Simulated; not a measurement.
**How far is this Na3Te4 from the hull?**

These are results of DFT PBE, scalar-relativistic, plane waves, PAW, not measurements. Settings: cutoff 420 eV, Γ-centred meshes spaced at most about 0.3 Å⁻¹, and about 0.25 Å⁻¹ or finer for metals (2π included), Gaussian smearing. No spin polarisation.

Energies over the elements count from the elements' standard structures at the same level, with no fitted energy shifts.

Temperature and zero-point effects are left out. Spin–orbit coupling, which can matter for Te, is left out. In Na3Te4 P4/mmm an odd number of electrons in the primitive cell allows no gap without spin; a larger cell or a magnetic state could open one. The reference form of Te is held partly by dispersion forces, which this level lacks.

The competitors are the elements and 2 reference phases of this chemical system (from databases or known types: Na2Te, NaTe3), relaxed at the same level; other known phases may be missing.

The candidate was reached from: Na between sheets of the Se type, stage 1.

```xyz
7
Lattice="6.6695 0.0000 0.0000 0.0000 6.6695 0.0000 0.0000 0.0000 4.7219" Properties=species:S:1:pos:R:3 pbc="T T T"
Na    3.3348    3.3348    2.3610
Na    3.3348    0.0000    2.3610
Na    0.0000    3.3348    2.3610
Te    1.6463    1.6463    0.0000
Te    1.6463    5.0232    0.0000
Te    5.0232    1.6463    0.0000
Te    5.0232    5.0232    0.0000
```

Problem. Into what would it decompose?

Solution. Its formation energy is -0.546 eV/atom. The lowest competing mixture at this composition is this:

| phase | space group | source | share of atoms | ΔE_f (eV/atom) |
| --- | --- | --- | --- | --- |
| Na2Te | Fm-3m (No. 225) | COD | 0.4286 | -0.940 |
| NaTe3 | P-3c1 (No. 165) | Materials Project | 0.5714 | -0.389 |

The mixture lies at -0.625 eV/atom, and the candidate lies 79 meV/atom above it. The candidate matches no cell in the subsets of the Crystallography Open Database and the Materials Project at hand. It is metastable at best. Checks: phonons real on a 1×1×2 q mesh, imaginary between its points (to 16i cm⁻¹, which can come from the interpolation).
